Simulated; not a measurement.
KF (rock salt, Fm-3m) at seven volumes, the unnamed program at the PBEsol level (PAW), scaled uniformly. One row is withheld.

```json
[
 {"V (Å³/atom)": "16.998", "P (GPa)": "3.95", "gap on the k-mesh (eV)": "6.66"},
 {"V (Å³/atom)": "17.558", "P (GPa)": "2.39", "gap on the k-mesh (eV)": "6.48"},
 {"V (Å³/atom)": "18.118", "P (GPa)": "1.09", "gap on the k-mesh (eV)": "6.31"},
 {"V (Å³/atom)": "18.679", "P (GPa)": "0.00", "gap on the k-mesh (eV)": "6.15"},
 {"V (Å³/atom)": "19.239", "P (GPa)": "-0.91", "gap on the k-mesh (eV)": "6.00"},
 {"V (Å³/atom)": "19.799", "P (GPa)": "-1.67", "gap on the k-mesh (eV)": "5.87"},
 {"V (Å³/atom)": "20.360", "P (GPa)": "?", "gap on the k-mesh (eV)": "?"}
]
```

Fit the shown pressures and predict the withheld one.

P = (3/2)B₀(x^(7/2) − x^(5/2))[1 + (3/4)(B′ − 4)(x − 1)] with x = (V₀/V)^(2/3). Least squares on the six rows gives V₀ = 18.679 Å³/atom, B₀ = 33.1 GPa, B′ = 4.96. At V = 20.360, x = 0.9442 and P = -2.30 GPa. The run itself gave -2.31 GPa.

Do the same for the gap.

A parabola in y = ln(V/V₀) gives E_g = 6.15 + (-5.1)y + (4)y² eV; at y = 0.0862 that is 5.74 eV. The run gave 5.74 eV.

The cell was relaxed with PBEsol under the symmetry of its start.

Potentials: the later of the program's two PAW sets.
